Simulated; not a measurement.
CeO₂ (fluorite, Fm-3m), PBE in a plane-wave PAW code. The conduction-band minimum lies at L, with 4 equivalent valleys. Second derivatives d²E/dk² of the lowest band at one valley (eV·Å²), along Cartesian directions:

```csv
direction,d²E/dk²
[100],2.217
[010],2.217
[001],2.217
[110],3.762
[101],0.6724
[011],0.6724
```

Question: Find the principal effective masses, the density-of-states mass and the conductivity mass.

Answer: Off-diagonal terms follow from H_xy = H[110] − (H_xx + H_yy)/2, and m*/mₑ = 7.620 eV·Å² over each eigenvalue: 1.4, 11, 11. One valley's DOS mass (m₁m₂m₃)^(1/3) = 5.7, conductivity mass 3/(Σ 1/mᵢ) = 3.4 mₑ.

Question: What effective density of states Nc follows at 300 K for parabolic valleys?

Answer: Nc = 2.509e19 × 4 × (5.7)^(3/2) ≈ 1.4e21 cm⁻³.

The cell was relaxed with PBE under the symmetry of its start. The run is not spin-polarised. The 4f shell is in the valence. No Hubbard U is applied. Scalar-relativistic: spin–orbit coupling is off unless named, which matters more the heavier the elements.

Potentials: the later of the program's two PAW sets.

Edges and masses are those of Kohn–Sham bands, whose gap is no quasiparticle gap. The lowest conduction band is a flat, empty Ce 4f band. Added electrons in CeO₂ localise on Ce as small polarons, so these band masses don't describe its real transport. The band at X also lies only slightly above that at L, so the parabolic Nc is a formal figure.
